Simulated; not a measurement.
TiPbO3:
```
CELL_PARAMETERS angstrom
      3.92257     0.00000     0.00000
      0.00000     3.92257     0.00000
      0.00000     0.00000     3.92257
ATOMIC_POSITIONS crystal
  Pb 0.00000 0.00000 0.00000
  Ti 0.50000 0.50000 0.50000
  O  0.00000 0.50000 0.50000
  O  0.50000 0.50000 0.00000
  O  0.50000 0.00000 0.50000
```

Relaxed with HSE06. Special points in fractions of this cell's reciprocal vectors: Γ (0.000, 0.000, 0.000); X (0.000, 0.500, 0.000); M (0.500, 0.500, 0.000); R (0.500, 0.500, 0.500).

Problem. List the band energies nearest the valence-band maximum at these points for the unnamed program at the HSE06 level (PAW).

Solution. In eV from the valence-band maximum; about four levels below and three above (degenerate sets whole), none deeper than 8.9 eV; points with the same levels are listed once.

```
k                                below                above
-  -----------------------------------  -------------------
Γ  -2.03 -2.03 -2.03 -1.46 -1.46 -1.46       2.72 2.72 2.72
X               -2.28 -1.44 -1.44 0.00  2.73 3.78 4.61 4.61
M        -3.27 -3.27 -2.76 -1.55 -0.73       4.64 4.64 5.44
R        -5.33 -5.33 -0.78 -0.78 -0.78       5.05 5.05 5.05
```

Space group Pm-3m (cubic perovskite). This is a known high-temperature phase of the composition, computed here at zero pressure and temperature. The cell was relaxed with HSE06 under the symmetry of its start; whether a distortion lowers the energy is not shown. No spin polarisation was allowed. The hybrid was solved on a coarse mesh, the path and, where they were found, the r²SCAN edge points; its band edges are the extreme levels among these. Scalar-relativistic: spin–orbit coupling is off unless named, which matters more the heavier the elements.

Potentials: the later of the program's two PAW sets.
